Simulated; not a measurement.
C (diamond, Fd-3m) at seven volumes, r²SCAN in a plane-wave PAW code, scaled uniformly. One row is withheld.

| V (Å³/atom) | P (GPa) | gap on the k-mesh (eV) |
|---|---|---|
| 5.133 | ? | ? |
| 5.303 | 31.23 | 4.52 |
| 5.472 | 14.53 | 4.45 |
| 5.641 | 0.01 | 4.38 |
| 5.810 | -12.61 | 4.31 |
| 5.979 | -23.58 | 4.24 |
| 6.149 | -33.11 | 4.18 |

Q: Fit the shown pressures and predict the withheld one.

A: P = (3/2)B₀(x^(7/2) − x^(5/2))[1 + (3/4)(B′ − 4)(x − 1)] with x = (V₀/V)^(2/3). A close, though not the least-squares, fit to the six rows has V₀ = 5.641 Å³/atom, B₀ = 451 GPa, B′ = 3.71. At V = 5.133, x = 1.0649 and P = 50.68 GPa. The run itself gave 50.45 GPa.

Q: Do the same for the gap.

A: A parabola in y = ln(V/V₀) gives E_g = 4.38 + (-2.3)y + (0)y² eV; at y = -0.0944 that is 4.60 eV. The run gave 4.60 eV.

The cell was relaxed with r²SCAN under the symmetry of its start; phonons on a q-mesh show no instability.

Potentials: the later of the program's two PAW sets.
